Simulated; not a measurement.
Task: CoSi in space group P2_13 (No. 198; Co on 4a, Si on 4a) is relaxed with DFT-PBEsol with PAW potentials. What lattice parameters of the conventional cell result?

Result: a = 4.386 Å.

Task: Give the free coordinates with the occupied sites.

Result: In one choice of origin and axes:

```tsv
atom	site	symmetry	x	y	z
Co	4a	.3.	0.1457	0.1457	0.1457
Si	4a	.3.	0.8433	0.8433	0.8433
```

Task: Is it a metal or does it have a gap at this level?

Result: No gap at this level.

Symmetry was held in the PBEsol relaxation. No spin polarisation was allowed.

Potentials: the earlier of the program's two PAW sets. The files were generated under PBE; for other functionals the program regenerates the frozen cores, and for LDA and PBEsol the local potential too.
